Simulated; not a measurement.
Here is the system:

CuCl:
Space group F-43m (No. 216); a = b = c = 5.290 Å, α = β = γ = 90.00°

```csv
atom,site,symmetry,x,y,z
Cu,4a,-43m,0.0000,0.0000,0.0000
Cl,4c,-43m,0.2500,0.2500,0.2500
```
(The calculation used a cell of 2 atoms; values per cell refer to that cell.)

This is the PBEsol-relaxed structure.

Task: All from PBEsol (plane waves, PAW), unless another level is named. Estimate the hole effective mass, band 2 of 3 at the edge.

Result: 1.3 along [100], 1.3 along [110], 2.7 along [111] (mₑ).

Task: Next, the valence-band maximum?

Result: at Γ.

Task: Next, the weight of the conduction-edge state by species (Voronoi cells)?

Result: Cu 61 %, Cl 39 %.

The cell was relaxed with PBEsol under the symmetry of its start. No spin polarisation was allowed.

Potentials: the earlier of the program's two PAW sets. The files were generated under PBE; for other functionals the program regenerates the frozen cores, and for LDA and PBEsol the local potential too.

Edges and masses are those of Kohn–Sham bands, whose gap is no quasiparticle gap.
